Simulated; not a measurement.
HfSO in space group P2_13 (No. 198; Hf on 4a, S on 4a, O on 4a) at seven volumes, PBEsol in a plane-wave PAW code, atoms relaxed at each in a fixed cubic cell. One row is withheld.

```json
[
 {"V (Å³/atom)": "13.644", "P (GPa)": "17.47", "gap on the k-mesh (eV)": "2.59"},
 {"V (Å³/atom)": "14.093", "P (GPa)": "10.69", "gap on the k-mesh (eV)": "2.64"},
 {"V (Å³/atom)": "14.543", "P (GPa)": "4.94", "gap on the k-mesh (eV)": "2.70"},
 {"V (Å³/atom)": "14.993", "P (GPa)": "0.01", "gap on the k-mesh (eV)": "2.75"},
 {"V (Å³/atom)": "15.443", "P (GPa)": "-4.14", "gap on the k-mesh (eV)": "2.79"},
 {"V (Å³/atom)": "15.893", "P (GPa)": "?", "gap on the k-mesh (eV)": "?"},
 {"V (Å³/atom)": "16.342", "P (GPa)": "-10.62", "gap on the k-mesh (eV)": "2.86"}
]
```

### Question
Fit the shown pressures and predict the withheld one.

### Answer
P = (3/2)B₀(x^(7/2) − x^(5/2))[1 + (3/4)(B′ − 4)(x − 1)] with x = (V₀/V)^(2/3). Least squares on the six rows gives V₀ = 14.996 Å³/atom, B₀ = 150 GPa, B′ = 4.47. At V = 15.893, x = 0.9620 and P = -7.65 GPa. The run itself gave -7.63 GPa.

### Question
Do the same for the gap.

### Answer
A parabola in y = ln(V/V₀) gives E_g = 2.75 + (1.5)y + (-2)y² eV; at y = 0.0581 that is 2.83 eV. The run gave 2.83 eV.

The first step of the workflow began from a Materials Project structure, measured or hypothetical; the Crystallography Open Database copy checked does not list it. Its standing as an ambient phase is unchecked. The cell was relaxed with PBEsol under the symmetry of its start; whether a distortion lowers the energy is not shown. No spin polarisation was allowed. Spin–orbit coupling is left out wherever it is not named.

Potentials: the later of the program's two PAW sets.
